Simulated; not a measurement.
Values for one crystal, relaxed and computed with HSE06 (plane waves, PAW); other levels are named.

- Volume per atom = 46.22 Å³
- Band gap = 0.32 eV (indirect)
- Smallest direct gap on the standard path = 1.14 eV
- Conduction-band minimum = at X (3 equivalent valleys)
- Valence-band maximum = at W
- Bulk modulus (Birch–Murnaghan fit) = 26.8 GPa
- Pressure derivative B′ = 3.9

Question: Which compound is it?
(A) BaF2, fluorite
(B) AgI, zinc blende
(C) BeS, zinc blende
(D) SnTe, zinc blende

Answer: D, SnTe, zinc blende

Space group F-43m (zinc blende). The cell is a constructed one: a structure type filled with these elements; the Crystallography Open Database copy checked does not list it. It is not the phase usual at ambient conditions (space group No. 225). The HSE06 relaxation kept the symmetry of its start; its stability against distortions is not shown here. The hybrid was solved on a coarse mesh, the path and, where they were found, the r²SCAN edge points; its band edges are the extreme levels among these. Scalar-relativistic: spin–orbit coupling is off unless named, which matters more the heavier the elements.

Potentials: the later of the program's two PAW sets.
